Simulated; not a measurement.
GeTe (rock salt, space group No. 225) under volume change, PBE in a plane-wave PAW code, scaled uniformly.

| V (Å³/atom) | E − E(relaxed) (meV/atom) | P (GPa) | gap on the k-mesh (eV) |
|---|---|---|---|
| 24.760 | ___ | ___ | ___ |
| 25.576 | 16.7 | 3.47 | 0.16 |
| 26.392 | 4.0 | 1.60 | 0.27 |
| 27.208 | 0.0 | 0.00 | 0.38 |
| 28.025 | 3.5 | -1.36 | 0.48 |
| 28.841 | ___ | ___ | ___ |
| 29.657 | 28.9 | -3.50 | 0.65 |

Q: Some entries are withheld; supply them.

A: 
- 24.760, E − E(relaxed) (meV/atom): 39.9
- 24.760, P (GPa): 5.68
- 24.760, gap on the k-mesh (eV): 0.03
- 28.841, E − E(relaxed) (meV/atom): 13.5
- 28.841, P (GPa): -2.52
- 28.841, gap on the k-mesh (eV): 0.57

Q: What does a third-order Birch–Murnaghan fit give for V₀, B₀ and B′?

A: V₀ = 27.21 Å³/atom, B₀ = 49.0 GPa, B′ = 4.4.

Space group Fm-3m (rock salt). This is a known high-temperature phase of the composition, computed here at zero temperature. Symmetry was held in the PBE relaxation; whether a distortion lowers the energy is not shown. Spin–orbit coupling is left out wherever it is not named.

Potentials: the later of the program's two PAW sets.
